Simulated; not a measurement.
Task: Free-standing sheets of Zr2CO2, M2XT2 MXene (fcc sites)-type layer and CrGe2N4, MA2Z4 (prismatic core, outer Z over the empty site)-type layer are relaxed with DFT-PBE with PAW potentials. Aligned at the vacuum level, what band offsets and what type of junction result?

Result: Zr2CO2: VBM -5.34, CBM -4.37 eV; CrGe2N4: VBM -5.75, CBM -5.65 eV. Valence offset 0.42 eV (Zr2CO2 higher), conduction offset 1.28 eV (CrGe2N4 lower): type III (broken gap).

Mismatch of the primitive lattice constants: 3.307 against 2.964 Å, 11.6 %.

Natural alignment of Kohn–Sham levels: no interface dipole, strain or quasiparticle shift.

Began spin-polarised and lost the moments: CrGe2N4, MA2Z4 (prismatic core, outer Z over the empty site)-type layer. All cells were relaxed under the symmetry of their starts (and spin orders); stability against distortions was not tested throughout. Rows with no word on spin ran without spin polarisation. Spin–orbit coupling is left out wherever it is not named. Constructed layers (a layer type filled with these elements): Zr2CO2, M2XT2 MXene (fcc sites)-type layer; CrGe2N4, MA2Z4 (prismatic core, outer Z over the empty site)-type layer.

Potentials: the later of the program's two PAW sets.
